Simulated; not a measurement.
AgI:
```
AgI
1.0
    0.00000     3.28824     3.28824
    3.28824     0.00000     3.28824
    3.28824     3.28824     0.00000
Ag I
1 1
Cartesian
  0.00000   0.00000   0.00000
  1.64412   1.64412   1.64412
```

Relaxed with r²SCAN. Special points in fractions of this cell's reciprocal vectors: Γ (0.000, 0.000, 0.000); X (0.500, 0.000, 0.500); U (0.625, 0.250, 0.625); K (0.375, 0.375, 0.750); L (0.500, 0.500, 0.500); W (0.500, 0.250, 0.750).

**Question.** List the band energies nearest the valence-band maximum at these points for DFT-r²SCAN with PAW potentials.

**Answer.** In eV from the valence-band maximum; about four levels below and three above (degenerate sets whole), none deeper than 8.9 eV; points with the same levels are listed once.

| k | below | above |
|---|---|---|
| Γ | -2.96 -2.96 0.00 0.00 0.00 | 1.82 6.36 6.36 6.36 |
| X | -2.84 -2.47 -1.70 -1.70 | 4.01 4.26 8.87 |
| U | -2.91 -2.70 -1.90 -1.35 | 4.37 5.37 8.05 |
| L | -2.93 -2.93 -2.83 -0.68 -0.68 | 3.26 6.76 6.76 |
| W | -2.72 -2.67 -2.02 -1.56 | 5.17 5.53 6.97 |

Space group F-43m (zinc blende). The r²SCAN relaxation kept the symmetry of its start; phonons on a q-mesh show no instability. No spin polarisation was allowed. Scalar-relativistic: spin–orbit coupling is off unless named, which matters more the heavier the elements.

Potentials: the later of the program's two PAW sets.
